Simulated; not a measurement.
The computed numbers are results of PBEsol, scalar-relativistic (collinear spin) in a plane-wave PAW code at 420 eV, Γ-centred 10×10×6 mesh, 0.05 eV Gaussian smearing; PAW files: the program's generated set soft_2.

A crystal of composition XSe, relaxed at this level of theory, gives this pattern between 10° and 80°.

Cu Kα1 powder pattern (kinematic, no thermal factors).
| 2θ (°) | relative intensity |
| --- | --- |
| 24.79 | 14 |
| 25.82 | 59 |
| 28.70 | 11 |
| 36.09 | 100 |
| 45.52 | 34 |
| 46.15 | 3 |
| 50.85 | 8 |
| 52.52 | 12 |
| 53.07 | 9 |
| 54.71 | 2 |
| 57.89 | 14 |
| 59.43 | 24 |
| 70.61 | 19 |
| 72.46 | 7 |
| 73.84 | 1 |
| 76.58 | 6 |
| 77.92 | 23 |

**Question.** Which lattice and cell does the pattern come from?

**Answer.** Hexagonal, space group P6_3/mmc (No. 194), a = 3.982 Å, b = 3.982 Å, c = 7.177 Å, α = 90.00°, β = 90.00°, γ = 120.00°. The line positions fix the lattice at most, not the space group, and lines under 1 % of the strongest aren't listed; this is the group of the computed cell.

The calculation on XSe, where X is one element, gave:

```yaml
Band_gap: zero (metallic)
Density_of_states_at_the_Fermi_level: 1.1 states/(eV·atom)
Magnetic_state: ferromagnetic (the only order tried)
Site_spin_moments: X 6.47 μB
Spin_moment_of_the_cell: 13.42 μB
f_electrons_orthogonalised_atomic_orbitals: X 7.31
```

Sites: X on 2a, Se on 2c.

**Question.** Which element is X?
A. Ra
B. Pa
C. Cm
D. Ac

**Answer.** C. X is Cm, so the compound is CmSe.

This is a trial structure: such lanthanide and actinide compounds mostly take the rock-salt structure.

Without a U the 5f levels of Cm lie too near the Fermi level, so their share of the states there, and what hangs on it, is overstated. These numbers lack spin–orbit coupling. The run wasn't fully tested for a lower electronic state. The program found that the saved state from which it went on wasn't the lowest. Site moments are of spin, integrated over atomic spheres. Only parallel moments were tried, so the real magnetic order may be another.

Time and hardware: the run behind this (4 atoms in its input, 2 SCF iterations) needed 31 s (wall time) on 4 threads (processor not recorded). Command: `dft run input.yaml --threads 4 --pin off --max-ram 4096MiB --backend cpu --events-out ev --progress --plain --runs-dir out`. The program was a development build.
